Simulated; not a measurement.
VGe₂P₄:
```
CELL_PARAMETERS angstrom
      3.53987     0.00000     0.00000
     -1.76993     3.06561     0.00000
      0.00000     0.00000    45.00000
ATOMIC_POSITIONS crystal
  P  0.33333 0.66667 0.39566
  Ge 0.66667 0.33333 0.41934
  P  0.66667 0.33333 0.47070
  V  0.00000 0.00000 0.50000
  P  0.66667 0.33333 0.52930
  Ge 0.66667 0.33333 0.58066
  P  0.33333 0.66667 0.60434
```
The run is spin-polarised; directions of the spins, atom by atom: 0 0 0 ↑ 0 0 0.
Free-standing layer in the xy plane with vacuum along z and no interaction between images.

Relaxed with r²SCAN+D4.

Question: All from DFT-r²SCAN+D4 with PAW potentials, unless another level is named. Give the electronic character.

Answer: no gap, with almost no states at the Fermi level.

Question: What about the work function?

Answer: 5.63 eV.

Space group P-6m2 (MA2Z4 (prismatic core, outer Z over the empty site)-type). The layer was typed in or built on a layer type; whether it exists free-standing was not checked. Symmetry was held in the r²SCAN+D4 relaxation; its stability against distortions is not shown here. The final state is ferromagnetic, the only order run, not a proven ground state. The cell computed holds one magnetic atom, so no antiferromagnetic order was within reach. Other orbital occupations within this spin state were not tried. A small band overlap can be real or an error of a semilocal functional. Scalar-relativistic: spin–orbit coupling is off unless named, which matters more the heavier the elements.

Potentials: the later of the program's two PAW sets.
